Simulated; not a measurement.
In plane-wave PAW r²SCAN+D4, O in the α-O2 structure (C2/m) relaxes to a = 5.757 Å, b = 3.362 Å, c = 4.317 Å, β = 121.7°.

The Kohn–Sham gap is 2.37 eV (indirect). The cell and gap are those of ferromagnetic order, which is not the lowest state found. The net moment is 1.00 μB per atom.

The r²SCAN+D4 relaxation kept the symmetry of its start. Of 5 collinear starts compared at this ferromagnetic geometry on coarse meshes, an antiferromagnetic order in a doubled cell, q = (1 1 0)/2, came out slightly lower (−566.0301 against −566.029 eV per atom). The difference was treated as a tie, and the ferromagnetic state was kept. Textbook magnetic order: antiferromagnetic. The substance is a gas or liquid at ambient conditions; this is its low-temperature solid. Other orbital occupations within this spin state were not tried. No Hubbard U is applied.

Potentials: the later of the program's two PAW sets.
